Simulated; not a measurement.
How far is this Cr3N from the hull?

All numbers below come from DFT PBE, scalar-relativistic, plane waves, PAW. All cells share a 420 eV cutoff and Γ-centred k meshes spaced at most about 0.3 Å⁻¹ (about 0.25 or finer for metals, 2π included). No spin polarisation.

Energies over the elements count from the elements' standard structures at the same level (N₂ as a molecule), with no fitted energy shifts.

Temperature and zero-point effects are left out.

The competitors are the elements and 5 reference phases of this chemical system (from databases or known types: Cr2N, Cr3N2, Cr3N4, CrN, CrN2), relaxed at the same level; other known phases may be missing.

The candidate was reached from: V3Ir type (Pm-3n).

```cif
data_structure
_symmetry_space_group_name_H-M 'Pm-3n'
_symmetry_Int_Tables_number 223
_cell_length_a 4.2817
_cell_length_b 4.2817
_cell_length_c 4.2817
_cell_angle_alpha 90.000
_cell_angle_beta 90.000
_cell_angle_gamma 90.000
_cell_volume 78.50
loop_
_atom_site_label
_atom_site_type_symbol
_atom_site_symmetry_multiplicity
_atom_site_Wyckoff_symbol
_atom_site_fract_x
_atom_site_fract_y
_atom_site_fract_z
_atom_site_occupancy
Cr1 Cr 6 c 0.25000 0.00000 0.50000 1
N1 N 2 a 0.00000 0.00000 0.00000 1
```

The lowest competing mixture at this composition:

| phase | space group | source | share of atoms | ΔE_f (eV/atom) |
| --- | --- | --- | --- | --- |
| Cr | - | element | 0.2500 | -0.0003 |
| Cr2N | P-31m (No. 162) | COD | 0.7500 | -0.386 |

The lowest database cell of Cr (-0.0003) lies slightly below the reference, hence the non-zero entry.

**Question.** What are the hull's energy here, the candidate's formation energy and its margin?

**Answer.** The hull lies at -0.290 eV/atom, the weighted sum of the last column. The candidate has 0.682 eV/atom, which is 0.97 eV/atom above it. The candidate matches no cell in the subsets of the Crystallography Open Database and the Materials Project at hand. A phase this far over the hull is unlikely to be made. It has the A15 type.
